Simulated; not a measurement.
Ti$_{2}$NTe$_{2}$:
```
CELL_PARAMETERS angstrom
      3.30279     0.00000     0.00000
     -1.65140     2.86030     0.00000
      0.00000     0.00000    39.00000
ATOMIC_POSITIONS crystal
  Te 0.33333 0.66667 0.42126
  Ti 0.66667 0.33333 0.47389
  N  0.00000 0.00000 0.50000
  Ti 0.33333 0.66667 0.52611
  Te 0.66667 0.33333 0.57874
```
The layer is periodic in x and y and isolated along z.

Relaxed with r²SCAN+D4.

All from plane-wave PAW r²SCAN+D4, unless another level is named. Give the electronic character.

metallic.

Give the work function.

4.51 eV.

Give the gap with spin–orbit coupling.

none.

Space group P-3m1 (M2XT2 MXene (fcc sites)-type). The layer was typed in or built on a layer type; whether it exists free-standing was not checked. Symmetry was held in the r²SCAN+D4 relaxation; whether a distortion lowers the energy is not shown. The workflow began spin-polarised and lost its moments. Spin–orbit coupling is left out wherever it is not named.

Potentials: the later of the program's two PAW sets.
